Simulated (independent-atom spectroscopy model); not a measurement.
**Ion backscattering of TbSnPt₂**

Material: TbSnPt₂, density 13.689 g/cm³ (from a DFT-relaxed cell). Simulated ion backscattering from a thin film (Rutherford cross sections with L'Ecuyer screening, mean atomic weights, no energy loss or resonances); ideal resolution, and atoms about as light as the ion give no peak.

Conditions: 2.3 MeV ⁴He ions, scattering angle 170°.

```csv
energy (keV),assignment,relative intensity,kinematic factor,cross section (b/sr)
2012,Sn,20.6,0.8747,2.46
2081,Tb,34.8,0.9048,4.15
2120,Pt,100.0,0.9218,5.96
```

Task: How do the shares of the listed intensity compare with the atomic fractions?

Result: Pt: 64.3 % of the intensity, 50.0 % of the atoms; Tb: 22.4 % of the intensity, 25.0 % of the atoms; Sn: 13.3 % of the intensity, 25.0 % of the atoms. The Rutherford cross section grows roughly as Z².
